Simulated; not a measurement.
BaTiO$_{3}$ in space group Amm2 (No. 38; Ba on 2a, Ti on 2b, O on 4e, O on 2a) at seven volumes, DFT-r²SCAN with PAW potentials, shape and atoms relaxed at each. One row is withheld.

```json
[
 {"V (Å³/atom)": "11.850", "P (GPa)": "15.44"},
 {"V (Å³/atom)": "12.241", "P (GPa)": "8.77"},
 {"V (Å³/atom)": "12.632", "P (GPa)": "3.83"},
 {"V (Å³/atom)": "13.022", "P (GPa)": "0.00"},
 {"V (Å³/atom)": "13.413", "P (GPa)": "-2.89"},
 {"V (Å³/atom)": "13.804", "P (GPa)": "-5.03"},
 {"V (Å³/atom)": "14.194", "P (GPa)": "?"}
]
```

Task: Fit the shown pressures and predict the withheld one.

Result: P = (3/2)B₀(x^(7/2) − x^(5/2))[1 + (3/4)(B′ − 4)(x − 1)] with x = (V₀/V)^(2/3). Least squares on the six rows gives V₀ = 13.019 Å³/atom, B₀ = 111 GPa, B′ = 8.61. At V = 14.194, x = 0.9440 and P = -6.51 GPa. The run itself gave -6.55 GPa.

This is the orthorhombic ferroelectric phase, known between the rhombohedral phase at lower and the tetragonal one at higher temperature. It is computed here without thermal motion, at the pressures listed. At the smallest volume the polar distortion has all but vanished and the cell is nearly cubic, so the fit spans a change of structure, and its B₀ and B′ include the response of the distortion to volume. Stability against other distortions is not shown here. No spin polarisation was allowed. Scalar-relativistic: spin–orbit coupling is off unless named, which matters more the heavier the elements.

Potentials: the later of the program's two PAW sets.
